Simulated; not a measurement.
**A change and its effect: GeSb (Fm-3m)**

```xyz
2
Lattice="0.0000 2.8658 2.8658 2.8658 0.0000 2.8658 2.8658 2.8658 0.0000" Properties=species:S:1:pos:R:3 pbc="T T T"
Ge    0.0000    0.0000    0.0000
Sb    2.8658    2.8658    2.8658
```

The conventional cell has a = 5.732 Å, b = 5.732 Å, c = 5.732 Å, α = 90.00°, β = 90.00°, γ = 90.00°. Around Ge (atom 1) lie 6 Sb at 2.87 Å. Around Sb (atom 2) lie 6 Ge at 2.87 Å.

Computed, not measured; unless marked otherwise by PBEsol, PAW on the program's default frozen-core files (fitted under PBE), scalar-relativistic. k mesh 14×14×14, strains of ±0.005, Fermi-Dirac smearing of 0.100 eV, cutoff 420 eV. The cell was relaxed by PAW under this functional, which moved its volume by -5 % from the database entry's. The structure is one entry of a database and needn't be the stable phase.

With these settings the run gives C11 = 161.2, C44 = 15.6 GPa and B_V = 69.1 GPa (relaxed ions).

(1) The run is repeated in the same cell with basis.ecutwfc from its default to 300 eV. What moves, and by how much?

Answers

(1) C11: -1.06 %; C44: -5.59 %; B_V: -1.32 %. These settings are too loose or unsuited for a converged value.

Limits of these numbers: frozen-core PAW files fitted under PBE, their cores solved anew for the functional of the run; responses of metals move with mesh and smearing; the softest shear constant rests on one k mesh, and a soft shear can herald a distortion on cooling; basis or tolerance not converged.

Cost: of two timed runs behind this (inputs of 2 atoms), the shorter took 94 s of wall time and the longer 2.2 min, on one thread of Arm Neoverse V1. For example: PBEsol elastic-constant run, 2.2 min. Launch command: `dft run input.yaml --threads 1 --pin off --max-ram 2560MiB --backend cpu --events-out ev --progress --plain --runs-dir out`. The hosts were shared, so the times are rough. The program was a development build.
